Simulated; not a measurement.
Input:

Input:
```yaml
crystal:
  lattice:
    - [0.0, 2.5406704112, 2.5406704112]
    - [2.5406704112, 0.0, 2.5406704112]
    - [2.5406704112, 2.5406704112, 0.0]
  atoms:
    - { symbol: Se, position: [0.75, 0.75, 0.75] }
    - { symbol: Be, position: [0.0, 0.0, 0.0] }
kpoints:
  mp_grid: { grid: [9, 9, 9] }
  band_path:
    path:
      - [[0.0, 0.0, 0.0], [0.5, 0.0, 0.5], [0.625, 0.25, 0.625]]  # Γ-X-U
      - [[0.375, 0.375, 0.75], [0.0, 0.0, 0.0], [0.5, 0.5, 0.5], [0.5, 0.25, 0.75], [0.5, 0.0, 0.5]]  # K-Γ-L-W-X
      - [VBM, CBM]
    npoints: 18
basis: { xc_grid: 2 }
hamiltonian:
  xc: lda
  pseudopotentials: { kind: paw }
scf:
  n_extra_bands: 8
  convergence: { dr2_threshold: 0.0000000001 }
  occupations: { method: fixed }
checkpoint: { write: static.run }
output:
  forces: true
  stress: true
  eigenvalues: true
  cutoff_correction: 700 eV
  dos:
    e_range: [-15.0, 12.0]
    de: 0.05
    nscf_kmesh: { grid: [14, 14, 14] }
    projected: { site_lists: { cell: [Be, Se] } }
```

Output (shortened):

```
Pseudopotential: Se, paw, valence charge 16
Pseudopotential: Be, paw, valence charge 2
Functional definition: SPW92
Crystal: 2 atoms, lattice volume = 32.800 Å³
Basis set: ecut = 420 eV, 645 PW (Γ), exchange–correlation on 50×50×50 points (8 copies of the dense FFT grid, shifted against one another)
Bands: 17, of which v1, the nominal top of the filled ones, is band 9 counted from 1 (8 counted from 0)
Symmetry: 24 space group operations
Space group: F-43m (ITA 216), of the structure as read, at distance tolerance 3.2e-5 Å
k-points: 35 of 729 (time reversal used)
SCF iter   1: F=—  HF=-5473.137539 eV  |F-HF|=—  |Δ(HF+E_count)|=         —  Δρ=4.64e-3  dr2=3.86e-3  ethr=1.77e-3  ⟨swp⟩=4.8  Hψ=2795  notcnv=0  defer=198
preconditioner: auto → none
SCF iter   2: F=—  HF=-5473.136459 eV  |F-HF|=—  |Δ(HF+E_count)|=   1.08e-3  Δρ=1.75e-3  dr2=4.64e-4  ethr=2.14e-5  ⟨swp⟩=2.0  Hψ=951  notcnv=0  defer=204
SCF iter   3: F=—  HF=-5473.136379 eV  |F-HF|=—  |Δ(HF+E_count)|=   7.95e-5  Δρ=7.53e-4  dr2=8.54e-5  ethr=2.58e-6  ⟨swp⟩=2.0  Hψ=871  notcnv=0  defer=204
SCF iter   4: F=—  HF=-5473.136360 eV  |F-HF|=—  |Δ(HF+E_count)|=   1.91e-5  Δρ=1.48e-4  dr2=2.98e-6  ethr=4.74e-7  ⟨swp⟩=2.5  Hψ=803  notcnv=0  defer=129
SCF iter   5: F=—  HF=-5473.136359 eV  |F-HF|=—  |Δ(HF+E_count)|=   6.44e-7  Δρ=7.18e-6  dr2=1.54e-8  ethr=1.65e-8  ⟨swp⟩=1.1  Hψ=490  notcnv=0  defer=115
SCF iter   6: F=—  HF=-5473.136360 eV  |F-HF|=—  |Δ(HF+E_count)|=   3.30e-7  Δρ=1.09e-6  dr2=3.71e-10  ethr=8.58e-11  ⟨swp⟩=2.0  Hψ=795  notcnv=0  defer=115
SCF iter   7: F=-5473.136360 eV  HF=-5473.136360 eV  |F-HF|=9.09e-13  |Δ(HF+E_count)|=  2.66e-10  Δρ=9.10e-8  dr2=2.75e-12  ethr=1.00e-12  ⟨swp⟩=8.3  Hψ=3048  notcnv=0
SCF 1 converged in 7 iterations: F = -5473.136360 eV  dr2 = 2.75e-12
NSCF: frozen V_eff on 16 k-points
NSCF: frozen V_eff on 16 k-points
NSCF: frozen V_eff on 16 k-points
NSCF: frozen V_eff on 5 k-points
NSCF: frozen V_eff on 5 k-points
NSCF: frozen V_eff on 11 k-points
NSCF: frozen V_eff on 9 k-points
NSCF: frozen V_eff on 5 k-points
NSCF: frozen V_eff on 11 k-points
NSCF: frozen V_eff on 4 k-points
NSCF: frozen V_eff on 6 k-points
NSCF: frozen V_eff on 4 k-points
NSCF: frozen V_eff on 6 k-points
NSCF: frozen V_eff on 4 k-points
NSCF: frozen V_eff on 6 k-points
NSCF: frozen V_eff on 4 k-points
NSCF: frozen V_eff on 4 k-points
NSCF: frozen V_eff on 2 k-points
NSCF: frozen V_eff on 129 k-points
NSCF: frozen V_eff on 104 k-points
SCF converged after 7 iterations
Free energy (F): -5473.136360 eV
Harris-Foulkes:  -5473.136360 eV  (|F-HF|=9.09e-13)
Internal energy: -5473.136360 eV  (E = F + TS)
E sigma→0 (E₀):  -5473.136360 eV
Estimated correction to a cutoff of 700 eV: -0.001320 eV
Fermi energy:    7.217995 eV
--- Per-component energies (eV) ---
  E_band       = -382.534983
  E_kinetic    = 141.067611
  E_local      = -2496.889666  (includes V_loc(G=0)·N_el)
  E_nonlocal   = -585.183816
  E_hartree    = 1232.835649
  E_xc         = -123.938712
  E_vxc        = -120.329586  (∫ρ·V_xc dr)
  E_paw        = -1881.500618  (= ΣΔE_a)
  E_vpaw       = 213.129824  (= ΣTr[D̂ρ^β])
  E_aug_tail   = -0.000583  (compensation charges beyond the density's cutoff)
  E_ewald      = -1761.773872
  E_core_change = 2.247649  (= ΣΔE_core)
  E_smearing   =  0.000000  (= −TS)
  E_closure    =  0.000000  (closes the sum)
  Σ components = -5473.136360   (vs F -5473.136360, Δ=0.00e0)
  [band-id]    e_kinetic+e_local+e_nonlocal+2·e_hartree+e_vxc+e_vpaw+e_augmentation_tail = -382.534920   (vs E_band -382.534983, Δ=6.26e-5)
--- Forces (eV/Å), atoms counted from 1 ---
  atom   1  Se     0.00000000     0.00000000     0.00000000
  atom   2  Be     0.00000000     0.00000000     0.00000000
  max |Σ_I F_I| component: 3.61e-16 eV/Å
--- Stress (GPa, compression-positive) ---
        0.008234       0.000000       0.000000
        0.000000       0.008234       0.000000
        0.000000       0.000000       0.008234
  P = ⅓ Tr σ = 0.0082 GPa (0.082 kbar)
--- Band table (eV; the first three rows and the last of 35) ---
  k-point 0: bands = ["-39.6928", "-39.6928", "-39.6928", "-39.6855", "-39.6855", "-6.8624", "7.2180", "7.2180", "7.2180", "11.6530", "12.1697", "12.1697", "12.1697", "19.2878", "19.9581", "19.9581", "21.7735"]
  k-point 1: bands = ["-39.6927", "-39.6927", "-39.6927", "-39.6855", "-39.6855", "-6.7348", "6.0791", "7.0355", "7.0355", "11.7796", "12.4681", "12.4681", "13.2124", "19.0332", "19.0332", "19.3775", "21.5441"]
  k-point 2: bands = ["-39.6925", "-39.6924", "-39.6924", "-39.6854", "-39.6854", "-6.3782", "4.1374", "6.6523", "6.6523", "11.7327", "13.0044", "13.0044", "15.2098", "18.5014", "18.5014", "19.2562", "21.9739"]
  k-point 34: bands = ["-39.6922", "-39.6918", "-39.6909", "-39.6857", "-39.6850", "-4.9597", "2.5496", "3.2564", "4.0335", "12.9693", "13.8999", "14.6294", "16.3421", "19.6480", "21.4768", "23.2521", "24.7508"]
```

Cost: very roughly 9 core-seconds on shared cores.

Symmetry was held in the LDA relaxation; phonons on a q-mesh show no instability. Scalar-relativistic: spin–orbit coupling is off unless named, which matters more the heavier the elements.

Potentials: the later of the program's two PAW sets.

The program is a plane-wave DFT code.
